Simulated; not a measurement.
Polymorphs of TaAl, each relaxed with PBEsol (plane waves, PAW):

A: rock salt (Fm-3m)
a = b = c = 5.2312 Å, α = β = γ = 90.00°

```tsv
atom	site	symmetry	x	y	z
Ta	4a	m-3m	0.0000	0.0000	0.0000
Al	4b	m-3m	0.5000	0.5000	0.5000
```

B: L1₀ or tetragonal B2 (P4/mmm)
a = 2.8071 Å, b = 2.8071 Å, c = 4.1554 Å, α = 90.00°, β = 90.00°, γ = 90.00°

| atom | site | symmetry | x | y | z |
|---|---|---|---|---|---|
| Ta | 1a | 4/mmm | 0.0000 | 0.0000 | 0.0000 |
| Al | 1d | 4/mmm | 0.5000 | 0.5000 | 0.5000 |

C: CsCl type (Pm-3m)
a = b = c = 3.1962 Å, α = β = γ = 90.00°

```
atom  site  symmetry       x       y       z
----  ----  --------  ------  ------  ------
Ta      1a      m-3m  0.0000  0.0000  0.0000
Al      1b      m-3m  0.5000  0.5000  0.5000
```

Task: Order them by energy per atom at 0 K (lowest first) at the level PBEsol.

Result: B (+0 meV/atom), C (+318 meV/atom), A (+760 meV/atom)

Typed or built starts, not in the databases checked: A; B; C. Unstable at this level: A; C. All cells were relaxed under the symmetry of their starts (and spin orders); stability against distortions was not tested throughout. Rows with no word on spin ran without spin polarisation. Spin–orbit coupling is left out wherever it is not named.

Energies hold the estimated change up to a 700 eV cutoff; steps of a few meV lie near the error of the meshes.

Potentials: the earlier of the program's two PAW sets. The files were generated under PBE; for other functionals the program regenerates the frozen cores, and for LDA and PBEsol the local potential too.
